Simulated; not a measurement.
All numbers below come from an electronic-structure code, DFT PBE, scalar-relativistic, plane waves, PAW. Settings: cutoff 420 eV, Γ-centred meshes spaced at most about 0.3 Å⁻¹ (2π included), Gaussian smearing. No spin polarisation.

These are static total energies at zero pressure.

Two forms of ZrTl₂F₆ were relaxed alike.

1.

```cif
data_structure
_symmetry_space_group_name_H-M 'Fm-3m'
_symmetry_Int_Tables_number 225
_cell_length_a 9.0562
_cell_length_b 9.0562
_cell_length_c 9.0562
_cell_angle_alpha 90.000
_cell_angle_beta 90.000
_cell_angle_gamma 90.000
_cell_volume 742.73
loop_
_atom_site_label
_atom_site_type_symbol
_atom_site_symmetry_multiplicity
_atom_site_Wyckoff_symbol
_atom_site_fract_x
_atom_site_fract_y
_atom_site_fract_z
_atom_site_occupancy
Zr1 Zr 4 a 0.00000 0.00000 0.00000 1
Tl1 Tl 8 c 0.25000 0.75000 0.75000 1
F1 F 24 e 0.22345 0.00000 0.00000 1
```

2.

```cif
data_structure
_symmetry_space_group_name_H-M 'P-1'
_symmetry_Int_Tables_number 2
_cell_length_a 6.6523
_cell_length_b 6.7952
_cell_length_c 6.9253
_cell_angle_alpha 98.705
_cell_angle_beta 113.812
_cell_angle_gamma 113.255
_cell_volume 244.49
loop_
_atom_site_label
_atom_site_type_symbol
_atom_site_symmetry_multiplicity
_atom_site_Wyckoff_symbol
_atom_site_fract_x
_atom_site_fract_y
_atom_site_fract_z
_atom_site_occupancy
Zr1 Zr 1 a 0.00000 0.00000 0.00000 1
Tl1 Tl 2 i 0.50521 0.78893 0.21734 1
F1 F 2 i 0.84214 0.13849 0.13265 1
F2 F 2 i 0.25269 0.03460 0.31076 1
F3 F 2 i 0.25360 0.31338 0.03368 1
```

Question: Which would you expect to be lower, and how large is the difference?

Answer: Cell 2 is lower, by 45 meV/atom. Cell 1 has space group Fm-3m (No. 225), 20.6 Å³/atom and a gap of 4.99 eV on its mesh; cell 2 has space group P-1 (No. 2), 27.2 Å³/atom and a gap of 4.87 eV. Counting F atoms around Tl and Zr (those within 1.25 times the shortest such distance or 1.15 times the sum of covalent radii, 1.27 where that leaves under three; the shortest distance is added where it exceeds 1.18 times the sum of covalent radii), cell 1 has Zr 6, Tl 12 from 3.2 Å and cell 2 has Zr 6, Tl 6 from 2.8 Å. The lower one is the more open, so pressure narrows the difference. In cell 1, Zr has 6 F at 2.02 Å; Tl is surrounded by 12 F at 3.21 Å (long against covalent radii, as for large ions); around F lie 1 Zr at 2.02 Å, 4 F at 2.86 Å and 4 Tl at 3.21 Å. In cell 2, Zr is surrounded by 6 F at 2.03 Å; Tl is surrounded by 6 F at 2.76–2.97 Å; around F on its first site lie 1 Zr at 2.03 Å, 4 F at 2.82–2.93 Å and 2 Tl at 2.86–2.88 Å; 2 more sites not described. Origin: cell 1, invented; cell 2, invented, then shaken at random and relaxed again. Shaken at random and relaxed again, cell 1 falls into cell 2, 45 meV/atom lower, so it is a saddle point or a shallow minimum. Checks on cell 2: no imaginary mode at Γ (other wave vectors untested).

These runs have no spin–orbit coupling, which can matter for Tl. Kohn–Sham gaps at this level usually fall short of measured ones. The missing spin–orbit coupling can work the other way here. Cells without such a test can be saddle points.
